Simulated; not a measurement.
SiO2 (rutile, P4_2/mnm) at seven volumes, HSE06 in a plane-wave PAW code, shape and atoms relaxed at each. One row is withheld.

```tsv
V (Å³/atom)	P (GPa)	gap on the k-mesh (eV)
7.054	36.27	8.92
7.286	22.05	8.86
7.519	10.04	8.29
7.752	0.00	7.77
7.984	-8.26	7.31
8.217	-14.86	6.90
8.449	?	?
```

Task: Fit the shown pressures and predict the withheld one.

Result: P = (3/2)B₀(x^(7/2) − x^(5/2))[1 + (3/4)(B′ − 4)(x − 1)] with x = (V₀/V)^(2/3). Least squares on the six rows gives V₀ = 7.754 Å³/atom, B₀ = 300 GPa, B′ = 5.23. At V = 8.449, x = 0.9444 and P = -20.58 GPa. The run itself gave -19.86 GPa.

Task: Do the same for the gap.

Result: A parabola in y = ln(V/V₀) gives E_g = 7.85 + (-15.5)y + (-34)y² eV; at y = 0.0858 that is 6.27 eV. The run gave 6.56 eV, so one smooth curve does not hold; the edges may move to other bands or points.

This is a known high-pressure phase of the composition, computed here at zero temperature, under both compression and tension. Symmetry was held in the HSE06 relaxation; whether a distortion lowers the energy is not shown.

Potentials: the later of the program's two PAW sets.
